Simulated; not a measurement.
An input:

Input:
```yaml
crystal:
  lattice:
    - [-1.58, 1.58, 1.58]
    - [1.58, -1.58, 1.58]
    - [1.58, 1.58, -1.58]
  atoms:
    - { symbol: W, position: [0.0, 0.0, 0.0] }
kpoints:
  mp_grid: { grid: [15, 15, 15] }
basis: { xc_grid: 2 }
hamiltonian:
  xc: lda
  pseudopotentials: { kind: paw }
scf:
  occupations: { method: gaussian, width: 0.1 }
relax:
  f_tol: 0.02
  max_steps: 150
  cell: {}
output: { eigenvalues: true }
```

Q: How many symmetry operations and irreducible k-points will the run report?

A: 48 operations, 120 of 3375 k-points.

Q: With a cutoff of 420 eV, how many plane waves at Γ?

A: 321.

It took about 9 core-seconds (a rough figure) on shared server cores.

Space group Im-3m (bcc (W type)). Symmetry was held in the LDA relaxation. The run is not spin-polarised. Scalar-relativistic: spin–orbit coupling is off unless named, which matters more the heavier the elements.

Potentials: the later of the program's two PAW sets.

The program is a plane-wave DFT code.
